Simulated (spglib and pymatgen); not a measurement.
An unreduced description of a crystal follows.

```yaml
crystal:
  lattice:
    - [2.52282, -4.36964, 4.01737]
    - [0.00000, 0.00000, 4.01737]
    - [-5.04563, 0.00000, 0.00000]
  atoms:
    - { symbol: Ca, position: [0.86481, 0.53315, 0.23636] }
    - { symbol: Cu, position: [0.36481, 0.53315, 0.23636] }
    - { symbol: Cu, position: [0.53147, 0.86648, 0.56969] }
    - { symbol: Cu, position: [0.19814, 0.19981, 0.90302] }
    - { symbol: Cu, position: [0.86481, 0.03315, 0.73636] }
    - { symbol: Cu, position: [0.36481, 0.53315, 0.73636] }
```

Problem. Find the space group, the conventional cell and the occupied Wyckoff positions.

Solution. Hexagonal, point group 6/mmm, Pearson symbol hP6; the primitive cell holds 6 atoms. Sites, in one of the equivalent choices of origin:

Space group P6/mmm (No. 191); a = 5.0456 Å, b = 5.0456 Å, c = 4.0174 Å, α = 90.00°, β = 90.00°, γ = 120.00°

```tsv
atom	site	symmetry	x	y	z
Ca	1a	6/mmm	0.0000	0.0000	0.0000
Cu	2c	-6m2	0.3333	0.6667	0.0000
Cu	3g	mmm	0.5000	0.5000	0.5000
```

The structure is the DFT-relaxed one (GGA, GGA+U or r2SCAN) of Materials Project entry mp-1882. Analysis: spglib and pymatgen, 0.01 Å.
